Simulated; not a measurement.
BaSrO₂ (P4/mmm) from a database structure at its r2SCAN geometry, in a PAW code. The base run uses PBE on a modest mesh; each further run changes one setting, sensibly or not. Doubtful ones may also carry a cap on iterations. All numbers are computed, and spin polarisation is off unless an edit sets a moment.

Base input:
```yaml
crystal:
  lattice:
    - [3.7995849938, 0.0, 0.0]
    - [0.0, 3.7995849938, 0.0]
    - [0.0, 0.0, 5.3684117454]
  atoms:
    - { symbol: Ba, position: [0.5, 0.5, 0.5] }
    - { symbol: Sr, position: [0.0, 0.0, 0.0] }
    - { symbol: O, position: [0.5, 0.5, 0.0] }
    - { symbol: O, position: [0.0, 0.0, 0.5] }
kpoints:
  mp_grid: { grid: [4, 4, 4] }
hamiltonian:
  xc: pbe
scf:
  occupations: { method: fixed }
  n_extra_bands: 5
output:
  forces: true
  stress: true
  eigenvalues: true
  write_density: true
  write_potential: true
  elf: true
  volumetric_format: npy
```

Base results:
```
Basis set: ecut = 420 eV, 1489 PW (Γ)
Symmetry: 16 space group operations
Space group: P4/mmm (ITA 123)
k-points: 18 of 64
SCF converged after 7 iterations
Free energy (F): -10633.987197 eV
Fermi energy:    8.530400 eV
--- Stress (GPa, compression-positive) ---
        1.405929       0.000000       0.000000
        0.000000       1.405929       0.000000
        0.000000       0.000000       1.366620
  P = ⅓ Tr σ = 1.3928 GPa (13.928 kbar)
```
The gap over this mesh is 2.236 eV.

Run as `dft run input.yaml --threads 4 --pin off --max-ram 4608MiB --backend cpu --events-out ev --progress --plain --runs-dir out`. Wall time 1.8 s on 4 threads of Arm Neoverse N1, on a shared host, load about 0.8 per core; peak host memory 0.42 GiB.

One of the further runs printed
```
SCF converged after 8 iterations
Free energy (F): -10630.252087 eV
Fermi energy:    8.563640 eV
--- Stress (GPa, compression-positive) ---
        1.144412       0.000000       0.000000
        0.000000       1.144412       0.000000
        0.000000       0.000000       1.222663
  P = ⅓ Tr σ = 1.1705 GPa (11.705 kbar)
--- Band table (eV; the first three rows and the last of 18) ---
  k-point 0: bands = […, 7.7145, 7.7869, 7.7869, 8.2345, 8.2345, 8.2388, 10.7942, 11.5968, 13.5952, 13.5952, …]
  k-point 1: bands = […, 7.1890, 7.5408, 7.7037, 7.7037, 8.1772, 8.1772, 11.0516, 12.3099, 12.9146, 14.1977, …]
  k-point 2: bands = […, 6.7707, 6.8935, 7.6478, 7.6478, 8.1297, 8.1297, 11.6711, 11.9673, 13.0990, 14.0000, …]
  k-point 17: bands = […, 6.8211, 6.9116, 7.1974, 7.1974, 8.4513, 8.4513, 13.2705, 13.2705, 13.4547, 13.4547, …]
```

Task: Which setting had been changed?
A. scf.occupations: cold 4
B. scf.mixing.preconditioner: none
C. scf.mixing.ndim: 1
D. basis.ecutwfc: 250

Result: D. 673 plane waves in place of 1489. The free energy moves by +934 meV an atom, the mean stress by -0.22 GPa and the gap on the mesh by -0.006 eV (to 2.231). The basis is too small: these are errors of the cutoff.

One of the further runs printed
```
SCF converged after 9 iterations
Free energy (F): -10634.693055 eV
Fermi energy:    8.553452 eV
--- Stress (GPa, compression-positive) ---
        1.772122       0.000000       0.000000
        0.000000       1.772122       0.000000
        0.000000       0.000000       1.833035
  P = ⅓ Tr σ = 1.7924 GPa (17.924 kbar)
--- Band table (eV; the first three rows and the last of 18) ---
  k-point 0: bands = […, 7.7163, 7.7556, 7.7556, 8.1909, 8.1909, 8.2603, 10.8208, 11.7444, 13.6360, 13.6360, …]
  k-point 1: bands = […, 7.2134, 7.5532, 7.6999, 7.6999, 8.1575, 8.1575, 11.0784, 12.4420, 12.9399, 14.2309, …]
  k-point 2: bands = […, 6.8061, 6.9194, 7.6483, 7.6483, 8.1242, 8.1242, 11.6901, 11.9993, 13.2242, 14.0908, …]
  k-point 17: bands = […, 6.8956, 6.9953, 7.2576, 7.2576, 8.4835, 8.4835, 13.2917, 13.2917, 13.4820, 13.4820, …]
```

Task: Which setting had been changed?
A. kpoints.mp_grid.grid: [2, 2, 2]
B. basis.ecutrho_ratio: 1
C. scf.mixing.preconditioner: none
D. kpoints.mp_grid.grid: [3, 3, 3]

Result: B. The free energy moves by -176 meV an atom, the mean stress by +0.40 GPa and the gap on the mesh by +0.031 eV (to 2.267). 

Task: The input is altered as follows. How does the run end?
```yaml
scf:
  mixing: { beta: 0.05 }
  max_iter: 71
```

Result: It converges in 10 iterations against the base's 7. The result is the base's, as it should be for a key that only affects how the solution is found.

Task: These lines are set or replaced. What follows?
```yaml
scf:
  occupations: { method: tetrahedron }
```

Result: Energy, stress and gap stay within 1 meV an atom, 0.1 GPa and 0.005 eV of the base.

Task: What happens with this change?
```yaml
scf:
  occupations: { method: methfessel_paxton, width: 0.001 }
```

Result: Energy, stress and gap stay within 1 meV an atom, 0.1 GPa and 0.005 eV of the base. The width is small against the gap, so it doesn't matter.

One of the further runs printed
```
SCF converged after 8 iterations
Free energy (F): -10631.723178 eV
Fermi energy:    8.777515 eV
--- Stress (GPa, compression-positive) ---
       -0.390580       0.000000       0.000000
        0.000000      -0.390580       0.000000
        0.000000       0.000000      27.165655
  P = ⅓ Tr σ = 8.7948 GPa (87.948 kbar)
```

Task: Which setting had been changed?
A. kpoints.mp_grid.grid: [8, 8, 1]
B. basis.ecutwfc: 300
C. scf.mixing.ndim: 1
D. scf.mixing.preconditioner: none

Result: A. The free energy moves by +566 meV an atom, the mean stress by +7.40 GPa (single components by up to 25.8) and the gap on the mesh by -0.241 eV (to 1.995). The mesh is too coarse.

Spin-orbit coupling is left out.
